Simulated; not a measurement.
According to PBEsol (plane waves, PAW), In in the diamond structure (Fd-3m) relaxes to a = 6.566 Å. In has 4 nearest neighbours from 2.84 Å (tetrahedral).

Electronic character: metallic (no gap). Gap from PBEsol with spin–orbit coupling: none (metallic).

The bulk modulus is 27.4 GPa. The relaxed-ion elastic constants in GPa are C11 = 19.7, C12 = 31.8, C44 = -14.4. The highest mode at Γ lies at 126 cm⁻¹.

The start of the workflow was typed in or built on a structure type; neither database checked (COD, Materials Project) lists it. It is not the phase usual at ambient conditions (space group No. 139). The cell was relaxed with PBEsol under the symmetry of its start. At this level the phase is mechanically unstable. The volume moved by -16 % from the start of the relaxation. As this level gives no gap, shear constants depend on the k-mesh and smearing (Fermi–Dirac, 0.1 eV here). As this level gives no gap, phonon frequencies hold no LO–TO term and depend on the k-mesh and smearing (Fermi–Dirac, 0.1 eV here). Scalar-relativistic: spin–orbit coupling is off unless named, which matters more the heavier the elements.

Potentials: the earlier of the program's two PAW sets. The files were generated under PBE; for other functionals the program regenerates the frozen cores, and for LDA and PBEsol the local potential too.
